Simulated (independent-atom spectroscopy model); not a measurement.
X-ray reflectivity of ZrO₂ / NiO / Be / Nb / SiC

Model calculation of the specular X-ray reflectivity by Parratt recursion with Névot-Croce roughness and Henke factors; no beam divergence or background; θ is the grazing angle of incidence, not 2θ. Photon energy 10000 eV; layers from the top.

| layer | density (g/cm³) | thickness (nm) | roughness of its top (nm) |
| --- | --- | --- | --- |
| ZrO₂ | 5.02 | 29.3 | 0.19 |
| NiO | 6.51 | 37.1 | 0.55 |
| Be | 1.77 | 4.17 | 0.85 |
| Nb | 7.68 | 54.2 | 0.24 |
| SiC | 3.21 | substrate | 0.55 |

(θ (°), log₁₀ R): (0.060, -0.01), (0.070, -0.01), (0.080, -0.01), (0.090, -0.01), (0.100, -0.01), (0.110, -0.01), (0.120, -0.01), (0.130, -0.02), (0.140, -0.02), (0.150, -0.02), (0.160, -0.02), (0.170, -0.02), (0.180, -0.03), (0.190, -0.03), (0.200, -0.03), (0.210, -0.04), (0.220, -0.05), (0.230, -0.06), (0.240, -0.08), (0.250, -0.15), (0.260, -0.54), (0.270, -0.81), (0.280, -0.34), (0.290, -0.47), (0.300, -1.16), (0.310, -1.57), (0.320, -1.85), (0.330, -0.97), (0.340, -1.03), (0.350, -1.69), (0.360, -1.14), (0.370, -1.08), (0.380, -1.64), (0.390, -2.08), (0.400, -1.60), (0.410, -1.64), (0.420, -4.01), (0.430, -1.50), (0.440, -1.34), (0.450, -1.48), (0.460, -2.03), (0.470, -2.39), (0.480, -1.70), (0.490, -1.97), (0.500, -2.62), (0.510, -2.53), (0.520, -1.70), (0.530, -1.72), (0.540, -2.31), (0.550, -2.95), (0.560, -2.47), (0.570, -1.85), (0.580, -1.97), (0.590, -2.99), (0.600, -3.50), (0.610, -2.53), (0.620, -2.15), (0.630, -2.53), (0.640, -3.60), (0.650, -2.46)

The reflectivity stays below one half from 0.26° on. Away from its ends the grid shows 10 minima deeper than 0.02 in log₁₀ R, and log₁₀ R is -2.5 at 0.65°. Above the critical angle this step would barely resolve the fastest fringes.
